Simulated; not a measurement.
NbP (NbAs type, space group I4_1md)

```
NbP
1.0
   -1.67354     1.67354     5.71338
    1.67354    -1.67354     5.71338
    1.67354     1.67354    -5.71338
Nb P
2 2
Direct
  0.99928   0.99928   0.00000
  0.74928   0.24928   0.50000
  0.41672   0.41672   0.00000
  0.16672   0.66672   0.50000
```

The slice is a (001) plane (indices of the conventional cell) through the point (0.749, 0.249, 0.500) (fractional), spanned by u = [101] and v = [011] in vectors of this cell: u (3.35 Å) and v (3.35 Å, at 90° to u). It covers one period; positions are fractions (u, v).

Level of theory: PBE (plane waves to 420 eV, PAW, scalar-relativistic). k mesh 19×19×19. Near the nuclei the fields are pseudised (PAW); where an atom keeps semicore shells as valence, they peak there. At this level the bands of NbP touch or barely overlap. NbP is run without spin polarisation. NbP was placed on the NbAs prototype; in this space group it isn't among the measured cells at hand, so whether it has been observed is unchecked. NbP was relaxed with its symmetry unable to fall.

Q: Sketch the electron localisation function (ELF) on this plane as a map.

A: 
```
|xxxxxx999966110000112211000011669999xxxx|
|xxxxxx998844000000222222000000448899xxxx|
|9999999966220000113333331100002266999999|
|9999886633000011334444443311000033668899|
|6655442211001133556666665533110011224455|
|1111110000224455667777776655442200001111|
|0000001122446677888888888877664422110000|
|0000112244668888888888888888886644221100|
|2222334466888899888888888899888866443322|
|3333445577889999888888888899998877554433|
|2222334466888899888888888899888866443322|
|0000112244668888888888888888886644221100|
|0000001122446677888888888877664422110000|
|1111110000224455667777776655442200001111|
|6655442211001133556666665533110011224455|
|9999886633000011334444443311000033668899|
|9999999966220000113333331100002266999999|
|xxxxxx998844000000222222000000448899xxxx|
|xxxxxx999966110000112211000011669999xxxx|
|xxxxxx999966110000112211000011669999xxxx|
```
Scale: ten equal steps from 0.14 (start of '0') to 0.78 (end of '9'), in the order '0123456789'. Values: electron localisation function (ELF). The map has 20 points along u (two characters each, u = 0 at the left) and 20 along v (v = 0 in the bottom row). Points within 0.5 Å of a nucleus are blanked (x), as the pseudised field means little there.
